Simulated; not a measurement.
Cu$_{3}$N (Fm-3m), relaxed with PBE (plane waves, PAW): a = b = c = 5.578 Å, α = β = γ = 90.00°.

```
Property              Result
--------------------  ------
ΔH_f (eV/atom)          0.98
B₀ by P(V) fit (GPa)     145
```

Question: The same phase is relaxed and computed with PBEsol in the same code. What are the cell and these values now?

Answer: a = b = c = 5.4786 Å, α = β = γ = 90.00°.

- ΔH_f (eV/atom): 0.93
- B₀ by P(V) fit (GPa): 172

Constructed cells (a structure type filled with these elements, in neither database checked): Cu3N, Fm-3m (N on 4a, Cu on 4b, Cu on 8c). Its positive formation energies make it unstable against the elements with both PBE and PBEsol. All cells were relaxed under the symmetry of their starts (and spin orders); stability against distortions was not tested throughout. Named crystals with no word on spin ran without spin polarisation.

Potentials: the earlier of the program's two PAW sets. The files were generated under PBE; for other functionals the program regenerates the frozen cores, and for LDA and PBEsol the local potential too.

The program is a plane-wave DFT code.

Formation energies count from the lowest solids of the elements computed at the same level, not from gases.
